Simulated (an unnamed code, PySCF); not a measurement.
Problem. Find candidates with highest occupied level -12 to -8.1 eV (M06-2X/def2-TZVPD, PySCF); atomisation energy 530 to 770 kcal/mol (CCSD(T)/CBS(cc-pV(T+d)Z,cc-pV(Q+d)Z) + [CCSDT(Q) - CCSD(T)]/cc-pV(D+d)Z + core + X2C, the unnamed code).

Solution. One answer among several that fit: 

```csv
substance,highest occupied level,atomisation energy,conditions
C2H3ClSi (SMILES C#C[SiH2]Cl),-9.76 eV,641.0 kcal/mol,"gas phase, geometry PBE0-D3(BJ)/def2-SVP; electronic, to ground-state atoms. No spin-orbit coupling"
H6OSi2 (SMILES [SiH3]O[SiH3]),-10.04 eV,699.0 kcal/mol,"gas phase, geometry B3LYP-D3(BJ)/def2-SVP; electronic, to ground-state atoms. No spin-orbit coupling"
```

Stability and synthesis are not judged here.
